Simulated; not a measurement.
Level of theory: DFT, PBEsol, scalar-relativistic, no spin polarisation; plane waves to 600 eV with PAW datasets, 10×10×10 k-mesh, Gaussian smearing of 0.05 eV. The datasets are the program's generated set soft_2.

A compound XAl2 has these computed properties.

```json
{
  "Space group": "Immm (No. 71)",
  "Conventional cell": "a = 3.550 Å, b = 5.381 Å, c = 9.441 Å, α = 90.00°, β = 90.00°, γ = 90.00°",
  "Volume": "30.06 Å³/atom",
  "Band gap": "zero (metallic)",
  "Density of states at the Fermi level": "0.74 states/(eV·atom)",
  "Formation energy from the elements (0 K, uncorrected)": "0.37 eV/atom (unstable against the elements)",
  "Bulk modulus (Birch–Murnaghan)": "23 GPa"
}
```

Sites: X on 2a, Al on 4i.

Which element is X?
A. Fr
B. Ac
C. Th
D. Ra

D. X is Ra, so the compound is RaAl2.

This is a trial structure made by placing the elements on a prototype's sites, so it needn't be the stable form.

For elements this heavy, spin–orbit coupling would shift levels and gaps; it isn't included here.

Wall times with 3 atoms in the input, where recorded: PBEsol fixed-volume relaxation (4 runs), 27 to 30 s each; PBEsol single point, 30 s. They ran on 4 threads (processor not recorded). Each time covers all that its run computed. The program was a development build.
